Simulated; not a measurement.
Ta₂F₂N:
```yaml
crystal:
  lattice:
    - [2.95569, 0.00000, 0.00000]
    - [-1.47785, 2.55971, 0.00000]
    - [0.00000, 0.00000, 38.00000]
  atoms:
    - { symbol: F, position: [0.00000, 0.00000, 0.42484] }
    - { symbol: Ta, position: [0.66667, 0.33333, 0.46422] }
    - { symbol: N, position: [0.00000, 0.00000, 0.50000] }
    - { symbol: Ta, position: [0.33333, 0.66667, 0.53578] }
    - { symbol: F, position: [0.00000, 0.00000, 0.57516] }
```
The layer is periodic in x and y and isolated along z.

Relaxed with PBE.

Task: All from the unnamed program at the PBE level (PAW), unless another level is named. Give the dynamical stability at Γ.

Result: no clearly imaginary mode.

Task: And the highest zone-centre frequency?

Result: 580 cm⁻¹.

Space group P-3m1 (M2XT2 MXene (hcp sites)-type). The layer was typed in or built on a layer type; whether it exists free-standing was not checked. Symmetry was held in the PBE relaxation. The workflow began spin-polarised and lost its moments. As this level gives no gap, phonon frequencies hold no LO–TO term and depend on the k-mesh and smearing (Fermi–Dirac, 0.1 eV here). Scalar-relativistic: spin–orbit coupling is off unless named, which matters more the heavier the elements.

Potentials: the later of the program's two PAW sets.
